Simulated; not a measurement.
BaO2 (MoSi2 or CaC2 type, I4/mmm), the unnamed program at the PBEsol level (PAW). The conduction-band minimum lies at M, with 1 equivalent valley. Second derivatives d²E/dk² of the lowest band at one valley (eV·Å²), along Cartesian directions:

```json
[
 {"direction": "[100]", "d²E/dk²": "17.77"},
 {"direction": "[010]", "d²E/dk²": "17.77"},
 {"direction": "[001]", "d²E/dk²": "4.959"},
 {"direction": "[110]", "d²E/dk²": "17.77"},
 {"direction": "[101]", "d²E/dk²": "11.36"},
 {"direction": "[011]", "d²E/dk²": "11.36"}
]
```

Task: Find the principal effective masses, the density-of-states mass and the conductivity mass.

Result: Off-diagonal terms follow from H_xy = H[110] − (H_xx + H_yy)/2, and m*/mₑ = 7.620 eV·Å² over each eigenvalue: 0.43, 0.43, 1.5. One valley's DOS mass (m₁m₂m₃)^(1/3) = 0.66, conductivity mass 3/(Σ 1/mᵢ) = 0.56 mₑ.

Task: What effective density of states Nc follows at 300 K for parabolic valleys?

Result: Nc = 2.509e19 × 1 × (0.66)^(3/2) ≈ 1.3e19 cm⁻³.

The first step of the workflow began from a Materials Project structure, measured or hypothetical; the Crystallography Open Database files this formula in space group No. 139, but the cells were not matched. Its standing as an ambient phase is unchecked. The PBEsol relaxation kept the symmetry of its start; whether a distortion lowers the energy is not shown. Spin–orbit coupling is left out wherever it is not named.

Potentials: the later of the program's two PAW sets.

Edges and masses are those of Kohn–Sham bands, whose gap is no quasiparticle gap.
